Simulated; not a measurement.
Level of theory: DFT PBE, scalar-relativistic, plane waves, PAW.

Plane waves to 420 eV, a k mesh through Γ of 12×12×12 on the computed 4-atom cell and Gaussian smearing (0.05 eV); no spin polarisation.

Structure with the computed forces (eV/Å) in the last three columns:

```xyz
4
Lattice="1.7377 1.0033 5.7954 -1.7377 1.0033 5.7954 0.0000 -2.0066 5.7954" Properties=species:S:1:pos:R:3:forces:R:3 pbc="T T T" pressure_GPa=-16.46
Ca    0.0000    0.0000    0.0000    0.0000    0.0000    0.0000
Zr    0.0000    0.0000    8.6931    0.0000    0.0000    0.0000
N     0.0000    0.0000    4.5055    0.0000    0.0000   -4.7310
N     0.0000    0.0000   12.8807    0.0000    0.0000    4.7310
```

Stress tensor (GPa, compression positive):

```
-13.17   0.00   0.00
  0.00 -13.17   0.00
  0.00   0.00 -23.05
```

Run time: the PBE single point behind this (4 atoms in its input) took 33 s of wall time on one thread (processor not recorded). The program was a development build.
